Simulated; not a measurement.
A generator proposed this cell of Si.

```
Si
1.0
     3.36257    0.00000    0.00000
     0.00000    2.94162    0.00000
    -1.27459    0.00000    4.81733
Si
4
Direct
  0.25722 0.50000 0.51238
  0.74278 0.00000 0.48762
  0.14156 0.11299 0.88171
  0.85844 0.61299 0.11829
```

Theory: DFT PBE, scalar-relativistic, plane waves, PAW. Cutoff 420 eV; k points 6×6×4 on the computed 4-atom cell (Γ-centred); Gaussian smearing, width 0.10 eV; no spin polarisation.

Energies count from the standard state of Si at the same level.

Task: Estimate its pressure, forces and energy as it stands.

Result: The pressure is 63.5 GPa (the mean over three directions, positive in compression), the largest force is 4.30 eV/Å, and the energy is +1.32 eV/atom against the standard state. The shortest distance is 2.10 Å.

Task: How much does it gain on relaxing, and where does it end?

Result: Relaxing gains about 0.97 eV/atom (the start's value is from the coarse mesh, so the gain is rough) in 26 ionic steps and ends at +0.35 eV/atom on the finer mesh. The symmetry goes from P2_1 (No. 4) to Pm-3m (No. 221), and the primitive cell from 4 to 1 atom. The end has the simple cubic type. The volume per atom grows by 36.3 %, from 11.9 to 16.2 Å³. The shortest distance goes from 2.10 Å (Si–Si) to 2.53 Å (Si–Si). Conventional cell: a = 2.532 Å. Si has 6 Si at 2.53 Å.

The last run used a 22×22×22 mesh for its 1-atom cell and Gaussian smearing of 0.10 eV. The relaxation can't lower the symmetry of the start. A structure relaxed within its symmetry needn't be a true minimum. Another cell of Si relaxed alike, in P6_3/mmc, lies 0.35 eV/atom lower, so this cell isn't the stable form at this level.

Wall times, where recorded: PBE single point (4 atoms), 2.5 s; PBE cell relaxation (3 runs), 59 s to 2.9 min each. They ran on one thread of Arm Neoverse V2. Launch command: `dft run input.yaml --threads 1 --pin off --max-ram 2560MiB --backend cpu --events-out ev --progress --plain --runs-dir out`. This isn't a like-for-like benchmark. The hosts were shared with other jobs. The program was a development build.
